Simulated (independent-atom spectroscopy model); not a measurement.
**X-ray reflectivity of Nb / Al₂O₃**

Simulated: specular X-ray reflectivity by Parratt recursion with Névot-Croce roughness and Henke factors; no beam divergence or background; θ is the grazing angle of incidence, not 2θ. Photon energy 6930.3 eV; layers from the top.

```
layer  density (g/cm³)  thickness (nm)  roughness of its top (nm)
   Nb             7.73             7.8                       0.15
Al₂O₃             3.95       substrate                       0.66
```

(θ (°), log₁₀ R): (0.100, -0.02), (0.150, -0.03), (0.200, -0.04), (0.250, -0.05), (0.300, -0.07), (0.350, -0.18), (0.400, -0.33), (0.450, -0.49), (0.500, -0.68), (0.550, -0.91), (0.600, -1.19), (0.650, -1.51), (0.700, -1.88), (0.750, -2.25), (0.800, -2.49), (0.850, -2.50), (0.900, -2.42), (0.950, -2.37), (1.000, -2.37), (1.050, -2.42), (1.100, -2.50), (1.150, -2.63), (1.200, -2.78), (1.250, -2.97), (1.300, -3.17), (1.350, -3.34), (1.400, -3.43), (1.450, -3.44), (1.500, -3.40), (1.550, -3.37), (1.600, -3.36), (1.650, -3.37), (1.700, -3.42), (1.750, -3.48), (1.800, -3.58), (1.850, -3.68), (1.900, -3.80), (1.950, -3.90), (2.000, -3.98), (2.050, -4.02), (2.100, -4.03), (2.150, -4.03), (2.200, -4.03), (2.250, -4.04), (2.300, -4.07), (2.350, -4.11), (2.400, -4.16), (2.450, -4.22), (2.500, -4.28), (2.550, -4.35)

The reflectivity stays below one half from 0.4° on. Away from its ends the grid shows 2 minima deeper than 0.02 in log₁₀ R, and log₁₀ R is -4.3 at 2.55°.
